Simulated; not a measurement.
CsCl:
```
CsCl
1.0
    0.00000     3.50329     3.50329
    3.50329     0.00000     3.50329
    3.50329     3.50329     0.00000
Cs Cl
1 1
Direct
  0.00000   0.00000   0.00000
  0.50000   0.50000   0.50000
```

Relaxed with r²SCAN.

Task: Give charges and volumes of the independent atoms from Bader basins, r²SCAN (plane waves, PAW).

Result: 

| atom | Bader charge (e) | Bader volume (Å³) |
|---|---|---|
| Cs1 | +0.86 | 40.6 |
| Cl2 | -0.86 | 40.6 |

The two basin volumes add up to less than the cell's 86.0 Å³; the rest is assigned to neither atom.

Space group Fm-3m (rock salt). The first step of the workflow began from a Materials Project structure, measured or hypothetical; the Crystallography Open Database files this formula in space group No. 225, but the cells were not matched. It is not the phase usual at ambient conditions (space group No. 221). Symmetry was held in the r²SCAN relaxation; its stability against distortions is not shown here. Spin–orbit coupling is left out wherever it is not named.

Potentials: the later of the program's two PAW sets.
